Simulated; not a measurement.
With plane-wave PAW r²SCAN, CdIn₂O₄ in the spinel structure (Fd-3m) relaxes to a = 9.201 Å. In has 6 nearest neighbours from 2.19 Å (octahedral); Cd has 4 nearest neighbours from 2.20 Å (tetrahedral); O has 4 nearest neighbours from 2.19 Å (tetrahedral). Its formation energy from the elements is -1.67 eV/atom, with no fitted shifts.

It is gapped at this level: 1.57 eV (indirect). The valence maximum lies at L and the conduction minimum at Γ. The screened hybrid HSE06 puts the gap at 2.53 eV. Gap from r²SCAN with spin–orbit coupling: 1.56 eV. The electron mass is 0.20 mₑ (isotropic).

An equation-of-state fit gives a bulk modulus of 147 GPa. Bader charges are In +1.93, Cd +1.28, O -1.29 e.

The cell was relaxed with r²SCAN under the symmetry of its start. The references are the lowest solids computed at this level, not always the standard phases (solids in place of the gases). Spin–orbit coupling is left out wherever it is not named.

Potentials: the later of the program's two PAW sets.
